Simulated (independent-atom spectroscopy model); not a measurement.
# X-ray reflectivity of CaF₂ / SrTiO₃

Calculated: specular X-ray reflectivity by Parratt recursion with Névot-Croce roughness and Henke factors; no beam divergence or background; θ is the grazing angle of incidence, not 2θ. Photon energy 6930.3 eV; layers from the top.

```csv
layer,density (g/cm³),thickness (nm),roughness of its top (nm)
CaF₂,3.05,6.38,0.64
SrTiO₃,5.12,substrate,0.38
```

(θ (°), log₁₀ R): (0.100, -0.01), (0.150, -0.02), (0.200, -0.03), (0.250, -0.05), (0.300, -0.08), (0.350, -0.22), (0.400, -1.27), (0.450, -2.32), (0.500, -3.53), (0.550, -2.91), (0.600, -2.62), (0.650, -2.52), (0.700, -2.50), (0.750, -2.54), (0.800, -2.62), (0.850, -2.73), (0.900, -2.86), (0.950, -3.03), (1.000, -3.24), (1.050, -3.49), (1.100, -3.80), (1.150, -4.22), (1.200, -4.83), (1.250, -5.44), (1.300, -4.92), (1.350, -4.54), (1.400, -4.34), (1.450, -4.24), (1.500, -4.20), (1.550, -4.20), (1.600, -4.25), (1.650, -4.32), (1.700, -4.43), (1.750, -4.58), (1.800, -4.76), (1.850, -5.00), (1.900, -5.32), (1.950, -5.76), (2.000, -6.41), (2.050, -6.64)

The reflectivity stays below one half from 0.4° on. Away from its ends the grid shows 2 minima deeper than 0.02 in log₁₀ R, and log₁₀ R is -6.6 at 2.05°.
